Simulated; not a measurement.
Ge₄Ir in space group P3_121 (No. 152; Ge on 3a, Ge on 3a, Ge on 6c, Ir on 3b) at seven volumes, r²SCAN (plane waves, PAW), shape and atoms relaxed at each. One row is withheld.

| V (Å³/atom) | P (GPa) |
|---|---|
| 15.936 | 14.52 |
| 16.462 | 8.82 |
| 16.987 | ? |
| 17.512 | 0.00 |
| 18.038 | -3.37 |
| 18.563 | -6.16 |
| 19.089 | -8.47 |

**Question.** Fit the shown pressures and predict the withheld one.

**Answer.** P = (3/2)B₀(x^(7/2) − x^(5/2))[1 + (3/4)(B′ − 4)(x − 1)] with x = (V₀/V)^(2/3). Least squares on the six rows gives V₀ = 17.512 Å³/atom, B₀ = 122 GPa, B′ = 4.97. At V = 16.987, x = 1.0205 and P = 4.01 GPa. The run itself gave 4.02 GPa.

The first step of the workflow began from a Materials Project structure, measured or hypothetical; the Crystallography Open Database copy checked does not list it. Its standing as an ambient phase is unchecked. The cell was relaxed with r²SCAN under the symmetry of its start; its stability against distortions is not shown here. No spin polarisation was allowed. Scalar-relativistic: spin–orbit coupling is off unless named, which matters more the heavier the elements.

Potentials: the later of the program's two PAW sets.
